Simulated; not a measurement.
**Al2O, first-principles data**

Al2O:
```xyz
3
Lattice="0.0000 2.8066 2.8066 2.8066 0.0000 2.8066 2.8066 2.8066 0.0000" Properties=species:S:1:pos:R:3 pbc="T T T"
Al     1.4033     1.4033     1.4033
Al     4.2099     4.2099     4.2099
O      0.0000     0.0000     0.0000
```

Space group Fm-3m (No. 225), anti-fluorite; conventional cell a = b = c = 5.613 Å, α = β = γ = 90.00°.

Method: plane-wave PAW PBEsol. Geometry: relaxed at this level of theory. Other levels are named where they apply.

### Cell and energy

| Item | Value |
|---|---|
| Volume per atom | 14.74 Å³ |
| Density | 2.63 g/cm³ |
| Formation energy from the elements (no fitted shifts) | 0.10 eV/atom |

### Electronic structure

| Item | Result |
|---|---|
| Electronic character | metallic (no gap) |
| Density of states at the Fermi level | 0.74 states/eV per atom (mean over ±0.08 eV) |

### Mechanics

| Property | Value |
|---|---|
| Bulk modulus (Birch–Murnaghan fit) | 67.4 GPa |
| Pressure derivative B′ | 5.8 |
| Elastic constants (relaxed ions, GPa) | C11 = -2.7, C12 = 104, C44 = -80.5 |
| Mechanical stability | unstable (C has a negative eigenvalue) |

### Phonons

| Quantity | Value |
|---|---|
| Highest zone-centre frequency | 25.5 meV |
| Zone-centre stability | unstable, softest mode 389i cm⁻¹ |

The start of the workflow was typed in or built on a structure type; the Crystallography Open Database files this formula in space group No. 225, but the cells were not matched. Whether it is the stable phase at ambient conditions was not checked. The PBEsol relaxation kept the symmetry of its start. As this level gives no gap, shear constants depend on the k-mesh and smearing (Fermi–Dirac, 0.1 eV here). As this level gives no gap, phonon frequencies hold no LO–TO term and depend on the k-mesh and smearing (Fermi–Dirac, 0.1 eV here). On the denser mesh and wider smearing of the elastic run this cell carries a stress of 0.4 GPa. The references are the lowest solids computed at this level, not always the standard phases (solids in place of the gases).

Potentials: the earlier of the program's two PAW sets. The files were generated under PBE; for other functionals the program regenerates the frozen cores, and for LDA and PBEsol the local potential too.
